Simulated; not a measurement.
With plane-wave PAW PBEsol, Al3Ni2 in the La2O3 or Ni2Al3 type structure (P-3m1) relaxes to a = 4.005 Å, c = 4.855 Å. Against the elements it lies at -0.62 eV/atom, with no fitted shifts.

Electronic character: metallic (no gap).

An equation-of-state fit gives a bulk modulus of 142 GPa. The relaxed-ion elastic constants in GPa are C11 = 259, C12 = 90.2, C13 = 69.1, C14 = -0.7, C33 = 310, C44 = 94.4. The elastic constants imply a Debye temperature near 608 K. The highest mode at Γ lies at 385 cm⁻¹.

The workflow started from a Materials Project entry (that database holds measured and hypothetical structures alike); the Crystallography Open Database copy checked does not list it. Whether it is the stable phase at ambient conditions was not checked. The PBEsol relaxation kept the symmetry of its start; of distortions, only those at the zone centre were tested. No spin polarisation was allowed. As this level gives no gap, shear constants depend on the k-mesh and smearing (Fermi–Dirac, 0.1 eV here). As this level gives no gap, phonon frequencies hold no LO–TO term and depend on the k-mesh and smearing (Fermi–Dirac, 0.1 eV here). Axis ratios of metals converge slowly with the k-mesh, so a and c are less sure than the volume. On the denser mesh and wider smearing of the elastic run this cell carries a stress of 0.4 GPa. The references are the lowest solids computed at this level, not always the standard phases.

Potentials: the later of the program's two PAW sets.
